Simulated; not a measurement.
**SCF log, YbInAu**

We look at YbInAu: an experimental structure (space group P-62m), with 9 atoms per cell. Sizeable forces remain on the atoms, so the positions aren't those of the computed minimum. Source: COD entry 1510199; it may be a high-temperature, high-pressure or metastable form.

Level of theory: DFT, PBE+U, PAW, plane waves, scalar-relativistic.

Input:

```yaml
crystal:
  lattice:
    - [7.70799835, 0.0, 0.0]
    - [-3.85399917, 6.67532238, 0.0]
    - [0.0, 0.0, 4.027]
  atoms:
    - { symbol: Au, position: [0.33333333, 0.66666667, 0.0] }
    - { symbol: Au, position: [0.66666667, 0.33333333, 0.0] }
    - { symbol: Au, position: [0.0, 0.0, 0.5] }
    - { symbol: In, position: [0.24505, 0.0, 0.0] }
    - { symbol: In, position: [0.75495, 0.75495, 0.0] }
    - { symbol: In, position: [0.0, 0.24505, 0.0] }
    - { symbol: Yb, position: [0.58505, 0.0, 0.5] }
    - { symbol: Yb, position: [0.41495, 0.41495, 0.5] }
    - { symbol: Yb, position: [0.0, 0.58505, 0.5] }
hamiltonian:
  xc: pbe
  pseudopotentials: { kind: paw }
  hubbard: { sites: [{ species: Yb, l: f, u_eff: 4.9 }] }
basis:
  ecutwfc: 420
kpoints:
  mp_grid: { grid: [3, 3, 5] }
scf:
  occupations: { method: fermi_dirac, width: 0.1 }
  lower_state_search: "off"
output:
  forces: true
  stress: true
  write_density: true
  write_potential: true
  elf: true
  volumetric_format: npy
```

The run was started with:
```sh
dft run input.yaml --threads 4 --pin off --max-ram 9216MiB --backend cpu --events-out ev --progress --plain --runs-dir out
```

What the program printed (shortened):

```
Au: projections on atomic orbitals take those of the free atom [Kr 4d10 4f14] 5s2 5p6 5d10 6s1, of charge +0.00 (hamiltonian.pseudopotentials.projection_atoms); the dataset's partial waves leave at most 9.9e-5 of an orbital's norm unspanned inside its sphere
In: projections on atomic orbitals take those of the free atom [Kr] 4d10 5s2 5p1, of charge +0.00 (hamiltonian.pseudopotentials.projection_atoms); the dataset's partial waves leave at most 3.8e-6 of an orbital's norm unspanned inside its sphere
Yb: projections on atomic orbitals take those of the free atom [Kr 4d10] 4f14 5s2 5p6 5d0 6s2, of charge +0.00 (hamiltonian.pseudopotentials.projection_atoms); the dataset's partial waves leave at most 1.5e-4 of an orbital's norm unspanned inside its sphere
Pseudopotentials: kind: paw
Pseudopotential: Au, paw, valence charge 19, recommended cutoff 420 eV (normal), Au.paw
Pseudopotential: In, paw, valence charge 13, recommended cutoff 420 eV (normal), In.paw
Pseudopotential: Yb, paw, valence charge 24, recommended cutoff 420 eV (normal), Yb.paw
Functional definition: PBE
Crystal: 9 atoms, lattice volume = 207.203 Å³
Basis set: ecut = 420 eV, 4063 PW (Γ), exchange–correlation on 108×108×54 points (8 copies of the dense FFT grid, shifted against one another)
Bands: 101, of which v1, the nominal top of the filled ones, is band 84 counted from 1 (83 counted from 0)
Symmetry: 12 space group operations
Space group: P-62m (ITA 189), of the structure as read, at distance tolerance 5.9e-5 Å
k-points: 9 of 45 (time reversal used)
Non-local potential: Au, projectors of the file, l = 0: 3, l = 1: 2, l = 2: 2, l = 3: 1
Non-local potential: In, projectors of the file, l = 0: 2, l = 1: 2, l = 2: 2, l = 3: 2
Non-local potential: Yb, projectors of the file, l = 0: 3, l = 1: 2, l = 2: 2, l = 3: 3
Initial density: superposition of atomic densities (chi_scale 0.1, normalization cell, long waves of neutral atoms under a Hubbard term (reshape's long-wave potential 0.07 eV rms, cloud 2.78 Å wide))
Initial wavefunctions: pseudopotential atomic-orbital guess
Functional: x = pbe(κ = 0.804, μ = 0.2195149727645171), c = pbe(β = 0.06672455060314922)
SCF iter   1: F=—  HF=-97646.496666 eV  |F-HF|=—  |Δ(HF+E_count)|=         —  Δρ=1.58e-1  dr2=8.84e1  ethr=3.10e-3  ⟨swp⟩=6.2  Hψ=3893  notcnv=0
preconditioner: auto → Resta (q_TF=auto, 2.635 Å⁻¹)  ε∞=7.3  [insulator: Δε(μ)=0.249 eV  Ē_g=12.068 eV  σ=0.100 eV  W_gap=0.53  n_scr=68 (ndim 8)  ℏωp=30.3 eV  f_vac=0.000  D(μ)=4.17/eV (n_scr^D=32)  ε∞_Penn≈7.3]
SCF iter   2: F=—  HF=-97634.190897 eV  |F-HF|=—  |Δ(HF+E_count)|=    1.23e1  Δρ=1.05e-1  dr2=2.16e1  ethr=3.10e-3  ⟨swp⟩=4.9  Hψ=2536  notcnv=0  defer=38
preconditioner: auto → Kerker (q_TF=auto, 2.635 Å⁻¹)  [metal: Δε(μ)=0.119 eV  Ē_g=11.435 eV  σ=0.100 eV  W_gap=0.28  n_scr=68 (ndim 8)  ℏωp=30.3 eV  f_vac=0.000  D(μ)=17.13/eV (n_scr^D=208)]
SCF iter   3: F=—  HF=-97635.789753 eV  |F-HF|=—  |Δ(HF+E_count)|=    1.60e0  Δρ=6.70e-2  dr2=7.43e0  ethr=3.10e-3  ⟨swp⟩=4.0  Hψ=2602  notcnv=0  defer=38
SCF iter   4: F=—  HF=-97632.884573 eV  |F-HF|=—  |Δ(HF+E_count)|=    2.91e0  Δρ=4.58e-2  dr2=3.61e0  ethr=3.10e-3  ⟨swp⟩=3.0  Hψ=1506  notcnv=0  defer=43
SCF iter   5: F=—  HF=-97631.782457 eV  |F-HF|=—  |Δ(HF+E_count)|=    1.10e0  Δρ=1.44e-2  dr2=4.75e-1  ethr=2.15e-3  ⟨swp⟩=3.0  Hψ=1977  notcnv=0  defer=43
SCF iter   6: F=—  HF=-97631.648990 eV  |F-HF|=—  |Δ(HF+E_count)|=   1.33e-1  Δρ=2.18e-3  dr2=2.23e-2  ethr=2.83e-4  ⟨swp⟩=2.1  Hψ=1860  notcnv=0  defer=43
SCF iter   7: F=—  HF=-97631.657474 eV  |F-HF|=—  |Δ(HF+E_count)|=   8.48e-3  Δρ=5.37e-3  dr2=5.33e-2  ethr=1.33e-5  ⟨swp⟩=3.1  Hψ=1977  notcnv=0  defer=43
SCF iter   8: F=—  HF=-97631.651404 eV  |F-HF|=—  |Δ(HF+E_count)|=   6.07e-3  Δρ=2.95e-3  dr2=1.75e-2  ethr=1.33e-5  ⟨swp⟩=1.8  Hψ=1469  notcnv=0  defer=43
SCF iter   9: F=—  HF=-97631.647679 eV  |F-HF|=—  |Δ(HF+E_count)|=   3.72e-3  Δρ=5.75e-4  dr2=9.93e-4  ethr=1.04e-5  ⟨swp⟩=2.0  Hψ=1145  notcnv=0  defer=43
SCF iter  10: F=—  HF=-97631.647505 eV  |F-HF|=—  |Δ(HF+E_count)|=   1.73e-4  Δρ=8.91e-5  dr2=3.12e-5  ethr=5.91e-7  ⟨swp⟩=2.0  Hψ=1580  notcnv=0  defer=43
SCF iter  11: F=—  HF=-97631.647558 eV  |F-HF|=—  |Δ(HF+E_count)|=   5.28e-5  Δρ=1.71e-5  dr2=1.02e-6  ethr=1.86e-8  ⟨swp⟩=2.0  Hψ=1627  notcnv=0  defer=43
SCF iter  12: F=—  HF=-97631.647558 eV  |F-HF|=—  |Δ(HF+E_count)|=   1.25e-7  Δρ=2.12e-5  dr2=1.08e-6  ethr=6.08e-10  ⟨swp⟩=2.4  Hψ=1633  notcnv=0  defer=43
SCF iter  13: F=-97631.647558 eV  HF=-97631.647558 eV  |F-HF|=5.01e-8  |Δ(HF+E_count)|=   2.15e-7  Δρ=4.50e-6  dr2=6.54e-8  ethr=5.95e-11  ⟨swp⟩=18.3  Hψ=9597  notcnv=0
the last iteration of the SCF fills more bands at one k-point than at another: 81 at k=6 and 86 at k=2 (a band counts as filled where it holds over half of its capacity, the bands of one level by their mean; [...]
SCF 1 converged in 13 iterations: F = -97631.647558 eV  dr2 = 6.54e-8
  greatest PAW one-centre occupation: 1.000 electrons in one spin orbital (limit 2), on the Au atom at site 2 (counted from 0), in its partial waves of l = 0
SCF converged after 13 iterations
Free energy (F): -97631.647558 eV
Harris-Foulkes:  -97631.647558 eV  (|F-HF|=5.01e-8)
Internal energy: -97631.498884 eV  (E = F + TS)
E sigma→0 (E₀):  -97631.573221 eV
Entropy (-TS):   -0.148674 eV (-16.519 meV/atom)
Fermi energy:    14.631090 eV
--- Per-component energies (eV) ---
  E_band       = -621.502039
  E_kinetic    = 3612.094387
  E_local      = -26800.008802  (includes V_loc(G=0)·N_el)
  E_nonlocal   = 2993.009185
  E_hartree    = 11542.634333
  E_xc         = -1825.958666
  E_vxc        = -1741.946305  (∫ρ·V_xc dr)
  E_hubbard    = 0.529159  (on-site DFT+U / exact-exchange correction)
  E_vhub       = -101.309833  (the Hubbard potential's part of the band-sum identity)
  E_paw        = -63659.782280  (= ΣΔE_a)
  E_vpaw       = -1668.632620  (= ΣTr[D̂ρ^β])
  E_aug_tail   = 0.004265  (compensation charges beyond the density's cutoff)
  E_ewald      = -23494.020466
  E_smearing   = -0.148674  (= −TS)
  E_closure    = 0.000000  (closes the sum)
  Σ components = -97631.647558   (vs F -97631.647558, Δ=0.00e0)
--- Forces (eV/Å), atoms counted from 1 ---
  atom   1  Au     0.00000000    -0.00000000     0.00000000
  atom   2  Au     0.00000000    -0.00000000     0.00000000
  atom   3  Au    -0.00000000     0.00000000     0.00000000
  atom   4  In     0.71524275    -0.00000000     0.00000000
  atom   5  In    -0.35762138    -0.61941839     0.00000000
  atom   6  In    -0.35762137     0.61941839     0.00000000
  atom   7  Yb     0.06337417    -0.00000000     0.00000000
  atom   8  Yb    -0.03168708    -0.05488364     0.00000000
  atom   9  Yb    -0.03168708     0.05488364     0.00000000
  max |Σ_I F_I| component: 2.78e-17 eV/Å
--- Stress (GPa, compression-positive) ---
        4.090565      -0.000000       0.000000
       -0.000000       4.090565       0.000000
        0.000000       0.000000       5.341556
  P = ⅓ Tr σ = 4.5076 GPa (45.076 kbar)
--- Band table (eV; the first three rows and the last of 9) ---
k-point 0: bands = ["-91.7431", "-91.3457", "-91.3455", "-43.2261", "-43.1342", "-43.1342", "-42.7805", "-42.7802", "-42.7504", "-42.7504", "-42.7502", "-42.7502", "-35.7080", "-35.7048", "-35.7048", "-8.3266", "-8.2997", "-8.2997", "-8.2560", "-8.2056", "-8.2056", "-8.1978", "-8.1910", "-8.1910", "0.0468", "0.1148", "0.1148", "0.1248", "0.1536", "0.1557", "0.1557", "0.2273", "0.2273", "0.2468", "0.2468", "0.2709", "0.2870", "0.2870", "0.3368", "5.5065", "8.4296", "8.4623", "8.4623", "9.4872", "9.5263", "9.5263", "9.6414", "9.6414", "9.7801", "9.9190", "9.9190", "10.0072", [...]
k-point 1: bands = ["-91.7431", "-91.3457", "-91.3456", "-43.2265", "-43.1342", "-43.1342", "-42.7809", "-42.7807", "-42.7503", "-42.7503", "-42.7501", "-42.7501", "-35.7072", "-35.7043", "-35.7043", "-8.3179", "-8.2967", "-8.2967", "-8.2525", "-8.2354", "-8.2216", "-8.2216", "-8.2040", "-8.2040", "0.0529", "0.0993", "0.1210", "0.1210", "0.1581", "0.1581", "0.1837", "0.2377", "0.2377", "0.2409", "0.2409", "0.2651", "0.2977", "0.2977", "0.3368", "5.9717", "8.3712", "8.3712", "8.8461", "9.3538", "9.3538", "9.7128", "9.7661", "9.7661", "9.9513", "9.9513", "10.0062", [...]
k-point 2: bands = ["-91.7431", "-91.3458", "-91.3456", "-43.2272", "-43.1341", "-43.1341", "-42.7815", "-42.7813", "-42.7502", "-42.7502", "-42.7500", "-42.7500", "-35.7058", "-35.7034", "-35.7034", "-8.3040", "-8.2957", "-8.2918", "-8.2918", "-8.2707", "-8.2707", "-8.2464", "-8.2013", "-8.2013", "0.0389", "0.0944", "0.1275", "0.1275", "0.1648", "0.1648", "0.2205", "0.2281", "0.2281", "0.2510", "0.2510", "0.2560", "0.3229", "0.3229", "0.3366", "7.1981", "8.1678", "8.1678", "9.3526", "9.4482", "9.4482", "9.7641", "9.7856", "9.7856", "9.8568", "9.8568", "10.0350", [...]
k-point 8: bands = ["-91.7431", "-91.3457", "-91.3457", "-43.2272", "-43.1341", "-43.1341", "-42.7814", "-42.7814", "-42.7502", "-42.7501", "-42.7501", "-42.7500", "-35.7046", "-35.7046", "-35.7034", "-8.2876", "-8.2876", "-8.2814", "-8.2814", "-8.2805", "-8.2716", "-8.2347", "-8.2347", "-8.2151", "0.0326", "0.0928", "0.1212", "0.1212", "0.1767", "0.1767", "0.2214", "0.2214", "0.2266", "0.2488", "0.2488", "0.2517", "0.3223", "0.3223", "0.3503", "7.5225", "8.0439", "8.0439", "9.3643", "9.3643", "9.3660", "9.6871", "9.6871", "9.7663", "9.8473", "9.8473", "10.0020", [...]
```

A static U favours moments and orbital order; the result depends on U and need not be the measured state. 

The run took 16 s on 4 threads of Arm Neoverse V1, on a shared host, peak memory 0.88 GiB.
